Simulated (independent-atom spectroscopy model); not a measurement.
X-ray reflectivity of In / Al₂O₃

Calculated: specular X-ray reflectivity by Parratt recursion with Névot-Croce roughness and Henke factors; no beam divergence or background; θ is the grazing angle of incidence, not 2θ. Photon energy 6930.3 eV; layers from the top.

| layer | density (g/cm³) | thickness (nm) | roughness of its top (nm) |
| --- | --- | --- | --- |
| In | 6.29 | 24.8 | 0.72 |
| Al₂O₃ | 3.95 | substrate | 0.91 |

(θ (°), log₁₀ R): (0.100, -0.03), (0.150, -0.05), (0.200, -0.07), (0.250, -0.10), (0.300, -0.14), (0.350, -0.22), (0.400, -0.50), (0.450, -1.09), (0.500, -1.21), (0.550, -1.66), (0.600, -1.89), (0.650, -1.87), (0.700, -2.20), (0.750, -2.53), (0.800, -2.43), (0.850, -2.54), (0.900, -2.93), (0.950, -3.04), (1.000, -2.94), (1.050, -3.12), (1.100, -3.47), (1.150, -3.49), (1.200, -3.43), (1.250, -3.62), (1.300, -3.94), (1.350, -3.93), (1.400, -3.89), (1.450, -4.09), (1.500, -4.38), (1.550, -4.37), (1.600, -4.35), (1.650, -4.54), (1.700, -4.80), (1.750, -4.82), (1.800, -4.80), (1.850, -4.98), (1.900, -5.22), (1.950, -5.26), (2.000, -5.26), (2.050, -5.42)

The reflectivity stays below one half from 0.4° on. Away from its ends the grid shows 5 minima deeper than 0.02 in log₁₀ R, and log₁₀ R is -5.4 at 2.05°.
